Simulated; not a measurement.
input.yaml:

```yaml
crystal:
  lattice:
    - [3.2792615955, 0.0, 0.0]
    - [0.0, 3.2792615955, 0.0]
    - [0.0, 0.0, 3.2792615955]
  atoms:
    - { symbol: Pa, position: [0.0, 0.0, 0.0], spin: 0.05 }
    - { symbol: Co, position: [0.5, 0.5, 0.5], spin: 0.05 }
basis:
  ecutwfc: 420
  ecutrho_ratio: 4
kpoints:
  mp_grid: { grid: [10, 10, 10] }
hamiltonian:
  xc: pbesol
scf:
  occupations: { method: gaussian, width: 0.05 }
output:
  forces: true
  stress: true
  eigenvalues: true
  populations: true
magnetization:
  spin_polarized: true
```

The structure was built from a prototype; whether the compound forms in it isn't claimed.

The output:

```
band count auto-derived: 25 (N_el = 30.0; filled up to band 15; 20 by the electrons, moments and atoms)
Pseudopotentials: kind: paw
Pseudopotential: Pa, paw, valence charge 13, recommended cutoff 420 eV (normal), Pa.paw
Pseudopotential: Co, paw, valence charge 17, recommended cutoff 420 eV (normal), Co.paw
Crystal: 2 atoms, lattice volume = 35.264 Å³
Basis set: ecut = 420 eV, 739 PW (Γ), exchange–correlation on 48×48×48 points (8 copies of the dense FFT grid, shifted against one another)
Bands: 25, of which v1, the nominal top of the filled ones, is band 15 counted from 1 (14 counted from 0)
Symmetry: 48 space group operations
Space group: Pm-3m (ITA 221), of the structure as read, at distance tolerance 3.3e-5 Å
Magnetic group: BNS 221.92 (UNI 1594), of the structure as read, at distance tolerance 3.3e-5 Å
k-points: 56 of 1000
Initial density: superposition of atomic densities (chi_scale 0.1, normalization cell)
Starting moments: Σ|m| = 0.1 μB on 2 of 2 sites
Initial wavefunctions: pseudopotential atomic-orbital guess
Functional: x = pbesol(κ = 0.804, μ = 0.12346), c = pbesol(β = 0.046)
```

```
SCF iter   1: F=—  HF=-18559.555177 eV  |F-HF|=—  |Δ(HF+E_count)|=         —  Δρ=7.58e-2 (↑7.58e-2 ↓3.88e-2)  dr2=1.58e0  dr2_m=7.03e-1  M=0.228 μB ∫|m|=0.270 μB  β_m=0.30  ethr=3.10e-3  ⟨swp⟩=5.0  Hψ=10848  notcnv=0  defer=11
Mixer restart at iter 1: flushing history
SCF iter   2: F=—  HF=-18559.004447 eV  |F-HF|=—  |Δ(HF+E_count)|=   5.51e-1  Δρ=5.14e-2 (↑5.14e-2 ↓2.30e-2)  dr2=1.05e0  dr2_m=3.62e-1  M=0.198 μB ∫|m|=0.210 μB  β_m=0.44  ethr=3.10e-3  ⟨swp⟩=2.1  Hψ=5018  notcnv=0  defer=234
SCF iter   3: F=—  HF=-18559.743499 eV  |F-HF|=—  |Δ(HF+E_count)|=   7.39e-1  Δρ=2.59e-2 (↑2.59e-2 ↓2.32e-2)  dr2=2.30e-1  dr2_m=1.09e-1  M=0.215 μB ∫|m|=0.235 μB  β_m=0.46  ethr=3.10e-3  ⟨swp⟩=3.2  Hψ=5402  notcnv=0  defer=234
SCF iter   4: F=—  HF=-18559.880048 eV  |F-HF|=—  |Δ(HF+E_count)|=   1.37e-1  Δρ=8.90e-3 (↑8.55e-3 ↓8.90e-3)  dr2=5.54e-2  dr2_m=1.07e-2  M=0.178 μB ∫|m|=0.183 μB  β_m=0.69  ethr=7.68e-4  ⟨swp⟩=2.1  Hψ=4349  notcnv=0  defer=209
SCF iter   5: F=—  HF=-18560.032423 eV  |F-HF|=—  |Δ(HF+E_count)|=   1.52e-1  Δρ=6.94e-3 (↑6.94e-3 ↓6.77e-3)  dr2=4.25e-2  dr2_m=1.49e-3  M=0.112 μB ∫|m|=0.117 μB  β_m=0.80  ethr=1.85e-4  ⟨swp⟩=2.0  Hψ=4482  notcnv=0  defer=213
SCF iter   6: F=—  HF=-18560.054911 eV  |F-HF|=—  |Δ(HF+E_count)|=   2.25e-2  Δρ=3.40e-3 (↑2.82e-3 ↓3.40e-3)  dr2=1.01e-2  dr2_m=2.87e-4  M=0.056 μB ∫|m|=0.062 μB  β_m=0.90  ethr=1.42e-4  ⟨swp⟩=2.0  Hψ=4805  notcnv=0  defer=212
SCF iter   7: F=—  HF=-18560.056694 eV  |F-HF|=—  |Δ(HF+E_count)|=   1.78e-3  Δρ=1.83e-3 (↑1.24e-3 ↓1.83e-3)  dr2=2.93e-3  dr2_m=1.52e-4  M=0.032 μB ∫|m|=0.033 μB  β_m=0.95  ethr=3.38e-5  ⟨swp⟩=1.5  Hψ=3485  notcnv=0  defer=210
SCF iter   8: F=—  HF=-18560.057985 eV  |F-HF|=—  |Δ(HF+E_count)|=   1.29e-3  Δρ=6.20e-4 (↑5.40e-4 ↓6.20e-4)  dr2=5.47e-4  dr2_m=1.94e-6  M=0.005 μB ∫|m|=0.005 μB  β_m=0.98  ethr=9.75e-6  ⟨swp⟩=2.0  Hψ=4686  notcnv=0  defer=212
SCF iter   9: F=—  HF=-18560.058041 eV  |F-HF|=—  |Δ(HF+E_count)|=   5.67e-5  Δρ=9.99e-5 (↑6.19e-5 ↓9.99e-5)  dr2=7.76e-6  dr2_m=5.05e-7  M=0.004 μB ∫|m|=0.004 μB  β_m=0.98  ethr=1.82e-6  ⟨swp⟩=2.0  Hψ=3540  notcnv=0  defer=212
...
SCF iter  14: F=—  HF=-18560.058059 eV  |F-HF|=—  |Δ(HF+E_count)|=   1.81e-7  Δρ=6.96e-6 (↑6.82e-6 ↓6.96e-6)  dr2=4.05e-8  dr2_m=6.37e-9  M=0.000 μB ∫|m|=0.000 μB  β_m=0.85  ethr=5.95e-10  ⟨swp⟩=2.3  Hψ=3685  notcnv=0  defer=212
SCF iter  15: F=—  HF=-18560.058060 eV  |F-HF|=—  |Δ(HF+E_count)|=   9.35e-8  Δρ=3.95e-6 (↑3.04e-6 ↓3.95e-6)  dr2=1.79e-8  dr2_m=5.12e-10  M=0.000 μB ∫|m|=0.000 μB  β_m=0.93  ethr=1.35e-10  ⟨swp⟩=2.0  Hψ=4040  notcnv=0  defer=212
SCF iter  16: F=—  HF=-18560.058060 eV  |F-HF|=—  |Δ(HF+E_count)|=   5.43e-8  Δρ=1.54e-6 (↑7.99e-7 ↓1.54e-6)  dr2=1.84e-9  dr2_m=1.26e-10  M=0.000 μB ∫|m|=0.000 μB  β_m=0.94  ethr=5.97e-11  ⟨swp⟩=2.0  Hψ=4059  notcnv=0  defer=212
SCF iter  17: F=-18560.058060 eV  HF=-18560.058060 eV  |F-HF|=6.42e-9  |Δ(HF+E_count)|=   2.55e-9  Δρ=2.21e-6 (↑2.21e-6 ↓2.10e-6)  dr2=7.14e-9  dr2_m=1.16e-12  M=0.000 μB ∫|m|=0.000 μB  ethr=6.12e-12  ⟨swp⟩=6.8  Hψ=10198  notcnv=0
```

```
SCF 1 converged in 17 iterations: F = -18560.058060 eV  dr2 = 7.14e-9
SCF converged after 17 iterations
Magnetization: 0.0000 μB (15.0000 up, 15.0000 down)
Absolute magnetization: 0.0000 μB (∫|ρ↑−ρ↓|, with the PAW one-centre terms)
Per-site moments (μB) at R_I (Å): [(0.00000, 1.17147), (0.00002, 1.17147)]
Free energy (F): -18560.058060 eV
E sigma→0 (E₀):  -18560.055270 eV
Entropy (-TS):   -0.005580 eV (-2.790 meV/atom)
Fermi energy:    20.032338 eV
--- Per-component energies (eV) ---
  E_band       = -157.216407
  E_kinetic    = 711.222285
  E_local      = -3724.094258  (includes V_loc(G=0)·N_el)
  E_nonlocal   = 650.394449
  E_hartree    = 1594.441595
  E_xc         = -393.521889
  E_vxc        = -385.649230  (∫ρ·V_xc dr)
  E_paw        = -13767.517293  (= ΣΔE_a)
  E_vpaw       = -597.977746  (= ΣTr[D̂ρ^β])
  E_aug_tail   = 0.000048  (compensation charges beyond the density's cutoff)
  E_ewald      = -3631.323600
  E_core_change = 0.346182  (= ΣΔE_core)
  E_smearing   = -0.005580  (= −TS)
--- Forces (eV/Å), atoms counted from 1 ---
  atom   1  Pa     0.00000000     0.00000000     0.00000000
  atom   2  Co     0.00000000     0.00000000     0.00000000
--- Stress (GPa, compression-positive) ---
       -2.838682       0.000000       0.000000
        0.000000      -2.838682       0.000000
        0.000000       0.000000      -2.838682
  P = ⅓ Tr σ = -2.8387 GPa (-28.387 kbar)
--- Löwdin populations: 2 sites ---
  site symbol       q [e]    m [muB]
     0     Pa     13.5249     0.0000
     1     Co     16.3956     0.0000
```

In short (PBEsol): pressure -2.8 GPa, gap on the mesh zero (metallic), no spin moment left.

Total energies depend on the potentials used, so only differences within one code and one set of settings carry meaning.

Scalar-relativistic only: spin–orbit splittings of the heavy atoms' levels are missing. The starting moments died out; a magnetic state reached from other starts isn't excluded.

Of two timed runs behind this (inputs of 2 atoms), the shorter took 4.7 s of wall time and the longer 5.6 s, on 4 threads (processor not recorded). Of these: PBEsol single point, 5.6 s. The program was a development build.
